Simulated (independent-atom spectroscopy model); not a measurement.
Calculated by the mixture rule from the Elam, Ravel and Sieber tables (narrow beam). Densities come from database cells, mostly DFT-relaxed, and some compounds are hypothetical. Photon energy 122.1 keV.

**Question.** Order these materials by μ/ρ (cm²/g), smallest first.
A. CaFeF₄ (3.497 g/cm³)
B. ZnNi₃B₄O₁₀ (4.223 g/cm³)
C. Rb₂LiPrI₆ (3.941 g/cm³)
D. Ti₆Ga₁₆Ir₇ (10.025 g/cm³)
E. HoMg₂Cu₉ (7.677 g/cm³)
F. RbCo₂S₂ (4.568 g/cm³)

**Answer.** A (0.1938), B (0.2342), F (0.3181), E (0.6722), C (1.096), D (1.590).
